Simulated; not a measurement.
An input:

Input:
```yaml
crystal:
  lattice:
    - [3.1297616385, 0.0, 0.0]
    - [-1.5648808192, 2.7104530867, 0.0]
    - [0.0, 0.0, 5.0173762959]
  atoms:
    - { symbol: Al, position: [0.6666666667, 0.3333333333, 0.4992352115] }
    - { symbol: Al, position: [0.3333333333, 0.6666666667, 0.9992352115] }
    - { symbol: N, position: [0.6666666667, 0.3333333333, 0.8807647885] }
    - { symbol: N, position: [0.3333333333, 0.6666666667, 0.3807647885] }
kpoints:
  mp_grid: { grid: [10, 10, 6] }
basis: { xc_grid: 2 }
hamiltonian:
  xc: pbe
  pseudopotentials: { paw: { folder: ./paw }, kind: paw }
scf:
  occupations: { method: gaussian, width: 0.01 }
relax:
  f_tol: 0.01
  max_steps: 60
  cell: { stress_tol: 0.03 }
output: { eigenvalues: true }
```

Question: How many symmetry operations and irreducible k-points will the run report?

Answer: 12 operations, 56 of 600 k-points.

Question: With a cutoff of 420 eV, how many plane waves at Γ?

Answer: 833.

It took around 10 core-seconds (rough) on shared server cores.

Space group P6_3mc (wurtzite). Symmetry was held in the PBE relaxation.

Potentials: the earlier of the program's two PAW sets.

The program is a plane-wave DFT code.
